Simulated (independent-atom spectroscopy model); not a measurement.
# Mg₃H₂S₂O₁₀: microprobe k-ratios

Material: Mg₃H₂S₂O₁₀, density 2.669 g/cm³ (from a DFT-relaxed cell). Simulated microprobe data: single-scattering Monte Carlo (8000 tracks, Dirac elastic cross sections, Joy-Luo stopping), k-ratios against notional pure-element standards, absorption on the way out, no fluorescence or Coster-Kronig feeding. H to Be give no line. Absorption of lines under 1 keV comes from tables that are poor there, so their k-ratios are uncertain by tens of per cent; lines near an edge of the matrix are ill-defined too.

Input settings:

```yaml
task: "epma"
elements: ["Mg", "H", "S", "O"]
counts: [3, 2, 2, 10]
density: 2.669   # g/cm^3
beam_energy: 20.0   # keV
take_off_angle: 40   # deg
```

Beam 20 keV at normal incidence, take-off angle 40°.

| line | mass share (%) | k-ratio | k / mass fraction | escaping fraction | mean depth (nm) |
| --- | --- | --- | --- | --- | --- |
| Mg Kα | 24.4 | 0.138 | 0.57 | 0.46 | 1200 |
| S Kα | 21.4 | 0.169 | 0.79 | 0.75 | 1200 |
| O Kα | 53.5 | 0.219 | 0.41 | 0.21 | 1300 |

Run: 0.52 s of CPU time on 1 thread of Intel(R) Xeon(R) Processor @ 2.60GHz (shared host), peak memory 0.87 GiB. The time includes the standards where they had not yet been cached.
